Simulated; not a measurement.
Alloying Hg with Cd

These are results of DFT PBE, scalar-relativistic, plane waves, PAW, not measurements. (420 eV cutoff, 8×6×8 k-mesh, Gaussian smearing of 0.10 eV, no spin polarisation)

The relaxed crystal:

```yaml
crystal:
  lattice:
    - [3.92038, 3.92038, 0.00000]
    - [-3.94242, 3.94242, 0.00000]
    - [-1.96019, -1.96019, 5.61611]
  atoms:
    - { symbol: Hg, position: [0.00000, 0.00000, 0.00000] }
    - { symbol: Hg, position: [0.16667, 0.50000, 0.33333] }
    - { symbol: Hg, position: [0.50000, 0.50000, 0.00000] }
    - { symbol: Hg, position: [0.33333, 0.00000, 0.66667] }
    - { symbol: Hg, position: [0.66667, 0.00000, 0.33333] }
    - { symbol: Hg, position: [0.83333, 0.50000, 0.66667] }
```

The mixing energy is per mixed site over the two end members in this structure and cell, which needn't be the stable phases, so a gain doesn't show that the mixture is stable. These are small ordered cells, not random alloys.

Spin–orbit coupling is left out, which can shift energies with elements as heavy as these.

| x(Cd) | sites with Cd | ΔH_mix (meV/site) | V (Å³/atom) | excess V (%) | space group |
| --- | --- | --- | --- | --- | --- |
| 0.000 | none | 0.0 | 28.93 | 0.00 | Fmmm (69) |
| 0.167 | 4 | ? | ? | ? | ? |
| 0.500 | 1 4 6 | ? | ? | ? | ? |
| 0.500 | 2 3 4 | 17.9 | 24.79 | -5.47 | Cmmm (65) |
| 0.667 | 1 3 4 6 | 4.8 | 23.83 | -5.89 | Fmmm (69) |
| 0.833 | 1 3 4 5 6 | 1.9 | 23.77 | -2.64 | Cmmm (65) |
| 1.000 | all | 0.0 | 23.52 | 0.00 | Fmmm (69) |

(1) Fill in the row with Cd on sites 1 4 6.

(2) Fill in the row with Cd on sites 4.

Answers

(1) ΔH_mix 16.4 meV/site; V 24.50 Å³/atom; excess V -6.59 %; space group Amm2 (38).

(2) ΔH_mix 20.5 meV/site; V 27.05 Å³/atom; excess V -3.48 %; space group Cmmm (65).

Cost: 7 of the runs behind this (PBE cell relaxation; inputs of 6 atoms) took 92 s to 7.6 min of wall time each (median 3.1 min), on one thread (processor not recorded). The program was a development build.
